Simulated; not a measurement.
BW:
```
BW
1.0
    0.00000     2.23492     2.23492
    2.23492     0.00000     2.23492
    2.23492     2.23492     0.00000
B W
1 1
Direct
  0.00000   0.00000   0.00000
  0.50000   0.50000   0.50000
```

Relaxed with PBE. Special points in fractions of this cell's reciprocal vectors: Γ (0.000, 0.000, 0.000); X (0.500, 0.000, 0.500); U (0.625, 0.250, 0.625); K (0.375, 0.375, 0.750); L (0.500, 0.500, 0.500); W (0.500, 0.250, 0.750).

Question: List the band energies nearest the Fermi level at these points for DFT-PBE with spin–orbit coupling with PAW potentials.

Answer: In eV from the Fermi level; about four levels below and three above (degenerate sets whole), none deeper than 8.9 eV; … stands for higher levels left out; points with the same levels are listed once.

```
k                    below                above
-  -----------------------  -------------------
Γ  -0.31 -0.31 -0.31 -0.31          2.03 2.03 …
X  -4.00 -4.00 -0.14 -0.14  0.40 0.40 1.27 1.27
U  -2.91 -2.91 -0.09 -0.09  1.89 1.89 3.58 3.58
L  -4.88 -4.88 -4.66 -4.66  1.56 1.56 1.69 1.69
W  -4.56 -4.56 -4.31 -4.31  1.99 1.99 2.16 2.16
```

Space group Fm-3m (rock salt). The start of the workflow was typed in or built on a structure type; neither database checked (COD, Materials Project) lists it. COD files the formula under space group No. 141. Its standing as an ambient phase is unchecked. Symmetry was held in the PBE relaxation; whether a distortion lowers the energy is not shown. No spin polarisation was allowed. The volume moved by -18 % from the start of the relaxation.

Potentials: the earlier of the program's two PAW sets.
